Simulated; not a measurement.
## How far is this MoW7 from the hull?

All numbers below come from an electronic-structure code, DFT PBE, scalar-relativistic, plane waves, PAW. All cells share a 420 eV cutoff and Γ-centred k meshes spaced about 0.3 Å⁻¹ or finer (0.25 for metals, 2π included). No spin polarisation.

The zero of energy is the elements' standard structures at the same level; no fitted shifts are applied.

These are static total energies at zero pressure. The k mesh leaves some 4 meV/atom of noise in the energy of each metallic cell. These runs have no spin–orbit coupling, which can matter for W.

The competitors are the elements and 1 reference phase of this chemical system (from databases or known types: MoW), relaxed at the same level; other known phases may be missing.

The candidate was reached from: a cell proposed by chemical analogy.

```
Mo W
1.0
    -3.18010    3.18010    3.18010
     3.18010   -3.18010    3.18010
     3.18010    3.18010   -3.18010
Mo W
1 7
Cartesian
  0.0000 0.0000 0.0000
  0.0000 3.1801 0.0000
  1.5901 1.5901 1.5901
  3.1801 0.0000 0.0000
  1.5901 -1.5901 1.5901
  0.0000 0.0000 3.1801
  -1.5901 1.5901 1.5901
  1.5901 1.5901 -1.5901
```

Q: Where does it stand against these competitors?

A: Too close to call. Its formation energy is -0.003 eV/atom. The lowest competing mixture at this composition is this:

```csv
phase,space group,source,share of atoms,ΔE_f (eV/atom)
W,-,element,0.7500,0.000
MoW,Cmmm (No. 65),Materials Project,0.2500,-0.002
```

The mixture lies at -0.001 eV/atom, and the candidate lies level with it within the noise.
